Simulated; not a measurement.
ZnGeAs2 (chalcopyrite, I-42d) under volume change, r²SCAN (plane waves, PAW), shape and atoms relaxed at each volume.

```csv
V (Å³/atom),E − E(relaxed) (meV/atom),P (GPa),gap on the k-mesh (eV)
20.501,?,?,?
21.177,19.8,4.98,1.02
21.853,4.7,2.28,0.80
22.529,0.0,0.00,0.60
23.205,4.2,-1.93,0.42
23.881,?,?,?
24.557,33.8,-4.93,0.08
```

### Question
Complete the blanks.

### Answer

- 23.881, E − E(relaxed) (meV/atom): 15.8
- 23.881, P (GPa): -3.55
- 23.881, gap on the k-mesh (eV): 0.24
- 20.501, E − E(relaxed) (meV/atom): 47.4
- 20.501, P (GPa): 8.17
- 20.501, gap on the k-mesh (eV): 1.15

### Question
What does a third-order Birch–Murnaghan fit give for V₀, B₀ and B′?

### Answer
V₀ = 22.53 Å³/atom, B₀ = 69.7 GPa, B′ = 4.6.

The workflow started from an entry of the Crystallography Open Database (COD). Its standing as an ambient phase is unchecked. The cell was relaxed with r²SCAN under the symmetry of its start; its stability against distortions is not shown here. Scalar-relativistic: spin–orbit coupling is off unless named, which matters more the heavier the elements.

Potentials: the later of the program's two PAW sets.
